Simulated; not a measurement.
Al3Ni2:
```
CELL_PARAMETERS angstrom
      4.04296     0.00000     0.00000
     -2.02148     3.50131     0.00000
      0.00000     0.00000     4.90565
ATOMIC_POSITIONS crystal
  Al 0.00000 0.00000 0.00000
  Al 0.33333 0.66667 0.64761
  Al 0.66667 0.33333 0.35239
  Ni 0.33333 0.66667 0.14657
  Ni 0.66667 0.33333 0.85343
```

Relaxed with PBE. Special points in fractions of this cell's reciprocal vectors: Γ (0.000, 0.000, 0.000); M (0.500, 0.000, 0.000); K (0.333, 0.333, 0.000); A (0.000, 0.000, 0.500); L (0.500, 0.000, 0.500); H (0.333, 0.333, 0.500).

**Question.** List the band energies nearest the Fermi level at these points for plane-wave PAW PBE.

**Answer.** In eV from the Fermi level; about four levels below and three above (degenerate sets whole), none deeper than 8.9 eV; points with the same levels are listed once.

```tsv
k	below	above
Γ	-1.68 -1.60 -1.60 -1.25	1.23 1.23 3.08 3.08
M	-1.78 -1.49 -1.49 -1.23	1.30 1.97 2.18
K	-1.81 -1.81 -1.80 -0.81 -0.81	1.21 2.34 2.34
A	-1.71 -1.71 -1.71 -1.71	2.65 2.65 2.83 2.83
L	-1.69 -1.65 -1.02 -0.32	1.50 2.07 3.11
H	-1.58 -1.32 -1.32 -0.11	5.78 6.62 6.62
```

Space group P-3m1 (La2O3 or Ni2Al3 type). The workflow started from a Materials Project entry (that database holds measured and hypothetical structures alike); the Crystallography Open Database copy checked does not list it. Its standing as an ambient phase is unchecked. The cell keeps a stress of up to 0.2 GPa. The cell was relaxed with PBE under the symmetry of its start; of distortions, only those at the zone centre were tested. The run is not spin-polarised.

Potentials: the later of the program's two PAW sets.
